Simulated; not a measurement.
V₂GeC:
```xyz
8
Lattice="2.9709 0.0000 0.0000 -1.4854 2.5728 0.0000 0.0000 0.0000 12.0779" Properties=species:S:1:pos:R:3 pbc="T T T"
V      1.4854     0.8576     7.1016
V      0.0000     1.7152     4.9764
V      0.0000     1.7152     1.0626
V      1.4854     0.8576    11.0153
Ge     1.4854     0.8576     3.0195
Ge     0.0000     1.7152     9.0584
C      0.0000     0.0000     6.0390
C      0.0000     0.0000     0.0000
```

Relaxed with PBEsol. Special points in fractions of this cell's reciprocal vectors: Γ (0.000, 0.000, 0.000); M (0.500, 0.000, 0.000); K (0.333, 0.333, 0.000); A (0.000, 0.000, 0.500); L (0.500, 0.000, 0.500); H (0.333, 0.333, 0.500).

Problem. List the band energies nearest the Fermi level at these points for PBEsol in a plane-wave PAW code.

Solution. In eV from the Fermi level; about four levels below and three above (degenerate sets whole), none deeper than 8.9 eV; points with the same levels are listed once.

| k | below | above |
|---|---|---|
| Γ | -0.72 -0.72 -0.67 -0.67 -0.39 | 0.09 0.09 0.32 0.32 |
| M | -3.06 -2.78 -2.74 -2.49 | 0.11 0.81 0.96 |
| K | -2.94 -2.94 -1.49 -0.11 | 0.16 0.16 0.80 0.80 |
| A | -0.69 -0.69 -0.69 -0.69 -0.53 -0.53 | 0.20 0.20 0.20 0.20 |
| L | -2.95 -2.95 -2.57 -2.57 | 0.41 0.41 0.96 0.96 |
| H | -2.91 -2.91 -0.86 -0.86 | 0.06 0.06 1.15 1.15 |

Space group P6_3/mmc. The workflow started from a Materials Project entry (that database holds measured and hypothetical structures alike); the Crystallography Open Database copy checked does not list it. Whether it is the stable phase at ambient conditions was not checked. The cell was relaxed with PBEsol under the symmetry of its start; of distortions, only those at the zone centre were tested. The run is not spin-polarised. Scalar-relativistic: spin–orbit coupling is off unless named, which matters more the heavier the elements.

Potentials: the later of the program's two PAW sets.
